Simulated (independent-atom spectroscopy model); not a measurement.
Simulated survey. Each area is atoms × Dirac-Hartree-Slater cross section × dipole angular factor (unpolarised light) × TPP-2M mean free path, with flat transmission and tabulated elemental binding energies, so there are no chemical shifts. The TPP-2M gap parameter is set to 0, which shortens the paths if the solid is an insulator. Listed are full shells bound by more than 14 eV, with kinetic energy above 150 eV and area above 1 % of the strongest (a doublet is listed only if both partners pass the cuts on binding and kinetic energy, and then whole if its stronger partner passes 1 %); Auger lines and the 2s levels of N, O and F are left out, and shallow levels are bands in real solids. Conditions: photon energy 1486.7 eV, 90° between source and analyser; density 4.769 g/cm³.

Question: Every element of the compound shows at least one peak. Which elements are present, and in what ratio?

| binding energy (eV) | relative intensity |
| --- | --- |
| 23.9 | 9.4 |
| 24.9 | 6.6 |
| 52.7 | 10.0 |
| 58.3 | 17.1 |
| 63.7 | 8.7 |
| 83.6 | 16.4 |
| 91.3 | 4.8 |
| 97.0 | 8.3 |
| 137.1 | 5.0 |
| 162.5 | 23.5 |
| 163.6 | 12.0 |
| 230.9 | 34.5 |
| 368.3 | 100.0 |
| 374.0 | 69.0 |
| 484.9 | 63.4 |
| 493.2 | 43.6 |
| 573.0 | 71.6 |
| 603.8 | 34.7 |
| 706.8 | 39.8 |
| 714.6 | 36.3 |
| 719.0 | 24.8 |
| 719.9 | 20.3 |
| 756.5 | 17.0 |
| 844.6 | 16.6 |
| 884.7 | 11.6 |

In this model the signal per atom, relative to the largest, is 1.00 for the peak at 484.9, 0.628 for the peak at 706.8, 0.788 for the peak at 368.3, 0.136 for the peak at 230.9.

Answer: FeAg₂SnS₄. Assignments: 23.9 Sn 4d5/2, 24.9 Sn 4d3/2, 52.7 Fe 3p, 58.3 Ag 4p3/2, 63.7 Ag 4p1/2, 83.6 Sn 4p, 91.3 Fe 3s, 97.0 Ag 4s, 137.1 Sn 4s, 162.5 S 2p3/2, 163.6 S 2p1/2, 230.9 S 2s, 368.3 Ag 3d5/2, 374.0 Ag 3d3/2, 484.9 Sn 3d5/2, 493.2 Sn 3d3/2, 573.0 Ag 3p3/2, 603.8 Ag 3p1/2, 706.8 Fe 2p3/2, 714.6 Sn 3p3/2, 719.0 Ag 3s, 719.9 Fe 2p1/2, 756.5 Sn 3p1/2, 844.6 Fe 2s, 884.7 Sn 3s. Intensity over signal per atom gives Sn 63.4/1.00 ≈ 63, Fe 39.8/0.628 ≈ 63, Ag 100.0/0.788 ≈ 130, S 34.5/0.136 ≈ 250, in the ratio 1 : 1 : 2 : 4.
